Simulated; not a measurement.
ZrS$_{2}$ (CdI2 type, P-3m1) at seven volumes, DFT-PBE+D3(BJ) with PAW potentials, shape and atoms relaxed at each. One row is withheld.

```tsv
V (Å³/atom)	P (GPa)
19.853	4.76
20.508	2.75
21.162	?
21.817	0.00
22.471	-0.83
23.126	-1.35
23.780	-1.70
```

### Question
Fit the shown pressures and predict the withheld one.

### Answer
P = (3/2)B₀(x^(7/2) − x^(5/2))[1 + (3/4)(B′ − 4)(x − 1)] with x = (V₀/V)^(2/3). Least squares on the six rows gives V₀ = 21.825 Å³/atom, B₀ = 32.0 GPa, B′ = 10.25. At V = 21.162, x = 1.0208 and P = 1.15 GPa. The run itself gave 1.19 GPa.

The PBE+D3(BJ) relaxation kept the symmetry of its start. The run is not spin-polarised.

Potentials: the later of the program's two PAW sets.
